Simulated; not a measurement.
A trial cell of TaC was relaxed with PBE (plane waves to 420 eV, PAW, scalar-relativistic).

Before: P2₁3 (No. 198), cP8; a = 4.3951 Å, b = 4.3951 Å, c = 4.3951 Å, α = 90.00°, β = 90.00°, γ = 90.00°.

After relaxation:

Simulated powder pattern, neutron, λ = 1.5401 Å (kinematic, ideal powder, no thermal factors, coherent scattering alone; the 24 strongest lines at most, above 1 %, up to 2θ = 90°):

| 2θ (°) | I/Imax (%) |
|---|---|
| 40.25 | 93 |
| 58.24 | 100 |
| 73.16 | 48 |
| 86.97 | 30 |

**Question.** Identify the relaxed structure from its pattern: crystal system, space group and cell.

**Answer.** Cubic, Fm-3m (No. 225), cF8, rock salt type; a = 4.476 Å, b = 4.476 Å, c = 4.476 Å, α = 90.00°, β = 90.00°, γ = 90.00°. Sites: Ta 4a (0.000, 0.000, 0.000); C 4b (0.500, 0.500, 0.500).

**Question.** Index the strongest lines.

**Answer.** 34.67° (111), 40.25° (200), 58.24° (220), 73.16° (222), 86.97° (400).

No spin polarisation in the result. The relaxed primitive cell holds an odd number of electrons. A magnetic state may lie lower.

The run could not lose the symmetry of its start; a randomly shaken copy of 4 atoms returns to this structure.
